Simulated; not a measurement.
FeP4:
```cif
data_Fe4P16
_chemical_formula_sum 'Fe4 P16'
_space_group_name_H-M_alt 'C2221'
_space_group_IT_number 20
_space_group_name_Hall 'C 2c 2'
_cell_length_a 5.01136
_cell_length_b 10.24010
_cell_length_c 5.53744
_cell_angle_alpha 90.000
_cell_angle_beta 90.000
_cell_angle_gamma 90.000
loop_
_space_group_symop_operation_xyz
  'x, y, z'
  '-x, -y, z+1/2'
  'x, -y, -z'
  '-x, y, -z+1/2'
  'x+1/2, y+1/2, z'
  '-x+1/2, -y+1/2, z+1/2'
  'x+1/2, -y+1/2, -z'
  '-x+1/2, y+1/2, -z+1/2'
loop_
_atom_site_label
_atom_site_type_symbol
_atom_site_symmetry_multiplicity
_atom_site_Wyckoff_symbol
_atom_site_fract_x
_atom_site_fract_y
_atom_site_fract_z
_atom_site_occupancy
Fe1 Fe 4 b 0.00000 0.17417 0.25000 1
P1 P 8 c 0.31990 0.31672 0.13219 1
P2 P 8 c 0.28769 0.01848 0.19840 1
```
(The calculation used a cell of 10 atoms; values per cell refer to that cell.)

Relaxed at zero pressure with plane-wave PAW PBE.

**Question.** The volume is raised by 9 % and shape and atoms relax at that volume. What pressure results, and how do the axes share the change?

**Answer.** -9.9 GPa; a 2.3 %, b 3.2 %, c 3.2 %; the energy rises by 43 meV/atom.

**Question.** The gap sampled on the k-mesh is 0.82 eV before. And after?

**Answer.** 0.69 eV.

**Question.** Give the new structure.

**Answer.** 
Space group C222₁ (No. 20); a = 5.1289 Å, b = 10.5705 Å, c = 5.7132 Å, α = β = γ = 90.00°

```csv
atom,site,symmetry,x,y,z
Fe,4b,.2.,0.0000,0.1725,0.2500
P,8c,1,0.3212,0.3172,0.1351
P,8c,1,0.2877,0.0183,0.1969
```

The phase is kept; no other phase was compared at this pressure.

Space group C222_1. The first step of the workflow began from a Materials Project structure, measured or hypothetical; the Crystallography Open Database files this formula in space group No. 20, but the cells were not matched. Whether it is the stable phase at ambient conditions was not checked. The cell was relaxed with PBE under the symmetry of its start; its stability against distortions is not shown here. The run is not spin-polarised.

Potentials: the later of the program's two PAW sets.
